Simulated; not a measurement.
Al₂Au (fluorite or antifluorite type) was relaxed and computed twice (plane waves, PAW), once with PBE and once with r²SCAN.

```tsv
	run 1	run 2
cell	a = 6.0600 Å, b = 6.0600 Å, c = 6.0600 Å, α = 90.00°, β = 90.00°, γ = 90.00°	a = 6.0099 Å, b = 6.0099 Å, c = 6.0099 Å, α = 90.00°, β = 90.00°, γ = 90.00°
ΔH_f (eV/atom)	-0.44	-0.49
B₀ by P(V) fit (GPa)	104	118
```

Q: Which run used which functional?

A: Run 1 is PBE, run 2 is r²SCAN.

All cells were relaxed under the symmetry of their starts (and spin orders); stability against distortions was not tested throughout. Spin–orbit coupling is left out wherever it is not named.

Potentials: the earlier of the program's two PAW sets. The files were generated under PBE; for other functionals the program regenerates the frozen cores, and for LDA and PBEsol the local potential too.

The program is a plane-wave DFT code.

Formation energies count from the lowest solids of the elements computed at the same level, not from gases.
